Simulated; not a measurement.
BaCuSF in space group P4/nmm (No. 129; Ba on 2c, Cu on 2b, S on 2c, F on 2a) at seven volumes, the unnamed program at the PBEsol level (PAW), shape and atoms relaxed at each. One row is withheld.

```json
[
 {"V (Å³/atom)": "16.597", "P (GPa)": "8.30"},
 {"V (Å³/atom)": "17.144", "P (GPa)": "5.03"},
 {"V (Å³/atom)": "17.691", "P (GPa)": "2.29"},
 {"V (Å³/atom)": "18.238", "P (GPa)": "0.00"},
 {"V (Å³/atom)": "18.785", "P (GPa)": "?"},
 {"V (Å³/atom)": "19.332", "P (GPa)": "-3.54"},
 {"V (Å³/atom)": "19.879", "P (GPa)": "-4.89"}
]
```

### Question
Fit the shown pressures and predict the withheld one.

### Answer
Third-order Birch–Murnaghan: P = (3/2)B₀(x^(7/2) − x^(5/2))[1 + (3/4)(B′ − 4)(x − 1)] with x = (V₀/V)^(2/3). Least squares on the six rows gives V₀ = 18.237 Å³/atom, B₀ = 69.96 GPa, B′ = 4.87. At V = 18.785, x = 0.9805 and P = -1.93 GPa. The run itself gave -1.93 GPa.

The first step of the workflow began from a Materials Project structure, measured or hypothetical; the Crystallography Open Database copy checked does not list it. Its standing as an ambient phase is unchecked. The cell was relaxed with PBEsol under the symmetry of its start; its stability against distortions is not shown here. The run is not spin-polarised. No Hubbard U is applied. Scalar-relativistic: spin–orbit coupling is off unless named, which matters more the heavier the elements.

Potentials: the earlier of the program's two PAW sets. The files were generated under PBE; for other functionals the program regenerates the frozen cores, and for LDA and PBEsol the local potential too.
